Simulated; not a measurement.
TiC (rock salt), relaxed with PBEsol (plane waves, PAW): a = b = c = 4.293 Å, α = β = γ = 90.00°.

ΔH_f (eV/atom): -0.91
B₀ by P(V) fit (GPa): 267
K_Hill (GPa): 268
G_Hill (GPa): 189
Θ_D (K): 941

Problem. The same phase is relaxed and computed with r²SCAN in the same code. What are the cell and these values now?

Solution. a = b = c = 4.3285 Å, α = β = γ = 90.00°.

- ΔH_f (eV/atom) = -0.98
- B₀ by P(V) fit (GPa) = 262
- K_Hill (GPa) = 262
- G_Hill (GPa) = 193
- Θ_D (K) = 953

All cells were relaxed under the symmetry of their starts (and spin orders); stability against distortions was not tested throughout. Named crystals with no word on spin ran without spin polarisation.

Potentials: the earlier of the program's two PAW sets. The files were generated under PBE; for other functionals the program regenerates the frozen cores, and for LDA and PBEsol the local potential too.

The program is a plane-wave DFT code.

Formation energies count from the lowest solids of the elements computed at the same level, not from gases.
